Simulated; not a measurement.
The relaxed structure here is a generated cell of NiGe: the first start was made by a random draw of sites in a space group, and the end was not matched to a known phase here, so it may be hypothetical.

The end point of a relaxation of NiGe. Method: r2SCAN (plane waves to 500 eV, PAW, scalar-relativistic).

```
CELL_PARAMETERS angstrom
      5.47681     0.00000     0.00000
     -2.73840     4.74305     0.00000
      0.00000     0.00000     6.21546
ATOMIC_POSITIONS crystal
  Ge 0.39597 0.39597 0.36359
  Ge 0.00000 0.60403 0.36359
  Ge 0.60403 0.00000 0.36359
  Ge 0.00000 0.00000 0.88258
  Ni 0.73715 0.73715 0.58650
  Ni 0.00000 0.26285 0.58650
  Ni 0.26285 0.00000 0.58650
  Ni 0.00000 0.00000 0.23603
```

Problem. Find the space group and the Wyckoff positions (tolerance 0.01 Å).

Solution. Space group P31m (No. 157); a = 5.477 Å, b = 5.477 Å, c = 6.215 Å, α = 90.00°, β = 90.00°, γ = 120.00°

```csv
atom,site,symmetry,x,y,z
Ge,3c,..m,0.3960,0.3960,0.3636
Ge,1a,3.m,0.0000,0.0000,0.8826
Ni,3c,..m,0.7372,0.7372,0.5865
Ni,1a,3.m,0.0000,0.0000,0.2360
```

Problem. Give the shortest distances between elements (the closest pairs, up to four, under 3.6 Å).

Solution. Ge–Ni 2.20 Å; Ni–Ni 2.49 Å; Ge–Ge 2.91 Å.

The volume per atom comes out as 20.18 Å³, the band gap is zero (metallic) and the density of states at the Fermi level is about 0.70 states/eV/atom (0.05 eV Fermi–Dirac broadening, 10×10×8 k-mesh). The magnetic moment is zero (the starting moments vanished).

No spin polarisation in the result: the starting moments vanished. A magnetic state may lie lower.

The run could not lose the symmetry of its start: the end is stationary, and may be a saddle point rather than a minimum.
